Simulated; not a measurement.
LuAlN2:
```
CELL_PARAMETERS angstrom
      3.39801     0.00000     0.00000
     -1.69901     2.94276     0.00000
      0.00000     0.00000     5.34423
ATOMIC_POSITIONS crystal
  Lu 0.33333 0.66667 0.99434
  N  0.33333 0.66667 0.41375
  Al 0.66667 0.33333 0.50641
  N  0.66667 0.33333 0.85550
```

Tensor components refer to the Cartesian frame of this cell.

Question: Give the proper piezoelectric stress tensor with relaxed ions from PBEsol in a plane-wave PAW code.

Answer: In C/m², rows x, y, z, Voigt columns; mesh uncertainty up to 0.01.
```
 0.00   0.00   0.00   0.00  -0.41  -0.42
-0.42   0.42   0.00  -0.41   0.00   0.00
-0.32  -0.32   1.35   0.00   0.00   0.00
```

The elastic tensor of the same run (GPa):

```
 231  99.2   119  -6.7   0.0   0.0
99.2   231   119   6.7   0.0   0.0
 119   119   214   0.0   0.0   0.0
-6.7   6.7   0.0  50.8   0.0   0.0
 0.0   0.0   0.0   0.0  50.8  -6.7
 0.0   0.0   0.0   0.0  -6.7  65.8
```

Question: Convert to strain constants d = e·S.

Answer: In pC/N:
```
 0.0   0.0   0.0   0.0  -9.1  -7.3
-3.7   3.7   0.0  -9.1   0.0   0.0
-5.4  -5.4  12.3   0.0   0.0   0.0
```

Space group P3m1. The start of the workflow was typed in or built on a structure type; neither database checked (COD, Materials Project) lists it. Its standing as an ambient phase is unchecked. The cell was relaxed with PBEsol under the symmetry of its start; whether a distortion lowers the energy is not shown. Signs of piezoelectric constants follow the polarity of the cell as given. Spin–orbit coupling is left out wherever it is not named.

Potentials: the earlier of the program's two PAW sets. The files were generated under PBE; for other functionals the program regenerates the frozen cores, and for LDA and PBEsol the local potential too.
